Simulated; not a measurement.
V2CF2:
```xyz
5
Lattice="2.9862 0.0000 0.0000 -1.4931 2.5861 0.0000 0.0000 0.0000 35.0000" Properties=species:S:1:pos:R:3 pbc="T T F"
F      0.0000     1.7241    15.2002
V      1.4931     0.8620    16.4809
C      0.0000     0.0000    17.5000
V      0.0000     1.7241    18.5191
F      1.4931     0.8620    19.7998
```
The layer is periodic in x and y and isolated along z.

Relaxed with PBE.

Q: Tabulate the total density of states from the unnamed program at the PBE level (PAW).

A: States/eV per cell of 5 atoms, means over 0.25 eV bins, energy of the bin centre from the Fermi level.

```tsv
E (eV)	total
-7.90	0.84
-7.65	1.86
-7.40	3.56
-7.15	6.00
-6.90	8.00
-6.65	6.41
-6.40	10.01
-6.15	8.81
-5.90	2.51
-5.65	0.00
-5.40	0.00
-5.15	3.88
-4.90	3.23
-4.65	2.28
-4.40	2.00
-4.15	10.98
-3.90	1.33
-3.65	0.29
-3.40	0.00
-3.15	0.00
-2.90	0.00
-2.65	0.45
-2.40	0.89
-2.15	1.05
-1.90	1.23
-1.65	1.54
-1.40	1.94
-1.15	1.60
-0.90	1.71
-0.65	1.35
-0.40	2.08
-0.15	1.97
0.10	2.00
0.35	2.44
0.60	8.26
0.85	9.76
1.10	7.66
1.35	6.05
1.60	1.78
1.85	1.38
2.10	1.08
2.35	0.96
2.60	1.51
2.85	2.19
3.10	2.47
3.35	1.97
3.60	2.05
3.85	2.08
4.10	1.79
4.35	1.63
4.60	1.97
4.85	2.38
```

Space group P-3m1 (M2XT2 MXene (fcc sites)-type). The layer was typed in or built on a layer type; whether it exists free-standing was not checked. Symmetry was held in the PBE relaxation; its stability against distortions is not shown here. The workflow began spin-polarised and lost its moments. No Hubbard U is applied. The compound may be a true metal, but semilocal functionals without U, or a wrong spin order, can also close a gap.

Potentials: the later of the program's two PAW sets.
